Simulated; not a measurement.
# SiO2: computed property card

SiO$_{2}$:
```
SiO2
1.0
    4.72361     0.00000     0.00000
    0.00000     8.36744     0.00000
    0.00000     0.00000     5.03887
Si O
8 16
Direct
  0.12695   0.12781   0.88833
  0.62695   0.37219   0.11167
  0.37305   0.87219   0.38833
  0.87305   0.62781   0.61167
  0.87305   0.87219   0.11167
  0.37305   0.62781   0.88833
  0.62695   0.12781   0.61167
  0.12695   0.37219   0.38833
  0.82053   0.01056   0.84965
  0.32053   0.48944   0.15035
  0.67947   0.98944   0.34965
  0.17947   0.51056   0.65035
  0.17947   0.98944   0.15035
  0.67947   0.51056   0.84965
  0.32053   0.01056   0.65035
  0.82053   0.48944   0.34965
  0.45633   0.23195   0.88784
  0.95633   0.26805   0.11216
  0.04367   0.76805   0.38784
  0.54367   0.73195   0.61216
  0.54367   0.76805   0.11216
  0.04367   0.73195   0.88784
  0.95633   0.23195   0.61216
  0.45633   0.26805   0.38784
```

Space group Pbca (No. 61); conventional cell a = 4.7236 Å, b = 8.3674 Å, c = 5.0389 Å, α = 90.00°, β = 90.00°, γ = 90.00°.

Method: PBE in a plane-wave PAW code. Structure relaxed to zero pressure with the same functional. Other levels are named where they apply.

**Cell and energy**

```yaml
volume_per_atom: 8.30 Å³
density: 4.01 g/cm³
Formation energy from the elements (no fitted shifts): -2.52 eV/atom
```

**Electronic structure**

```yaml
band_gap: 5.41 eV (smallest direct gap 5.41 eV)
valence_band_maximum: on the Y–Γ line, 65 % of the way from Y (k = 0.000, 0.177, 0.000 in fractions of the reciprocal vectors)
conduction_band_minimum: at Γ
electron_effective_mass: 0.38, 0.42, 0.42 mₑ (principal values)
HSE06 gap on the PBE cell: 7.46 eV
```

**Mechanics**

```yaml
Bulk modulus (Birch–Murnaghan fit): 253 GPa
Pressure derivative B′: 4.5
Elastic constants (relaxed ions, GPa): C11 = 509, C22 = 465, C33 = 482, C12 = 135, C13 = 148, C23 = 139, C44 = 204, C55 = 188, C66 = 186
mechanical_stability: stable (all eigenvalues of C positive)
hill_bulk_and_shear_moduli: 255 and 184 GPa
Young's modulus: 445 GPa
Poisson's ratio: 0.21
debye_temperature_from_the_elastic_constants: 1100 K
```

**Dielectric response**

```yaml
Electronic dielectric constant ε∞ (DFPT): 3.47 (xx), 3.39 (yy), 3.42 (zz)
Static dielectric constant ε0 (ions relaxed, cell fixed): 9.87 (xx), 10.9 (yy), 11.8 (zz)
Born charges (a third of the trace): Si +3.92, O -1.98 to -1.94 e
```

**Phonons**

```yaml
Highest zone-centre frequency (without LO–TO term): 943 cm^-1
zone_centre_stability: no imaginary mode at Γ
```

**Charges**

```yaml
bader_charges: Si +3.26, O -1.64 to -1.63 e
```

The cell is a constructed one: a structure type filled with these elements; neither database checked (COD, Materials Project) lists it. It is not the phase usual at ambient conditions (space group No. 92, 152, 154). The cell was relaxed with PBE under the symmetry of its start. The references are the lowest solids computed at this level, not always the standard phases (solids in place of the gases).

Potentials: the later of the program's two PAW sets.
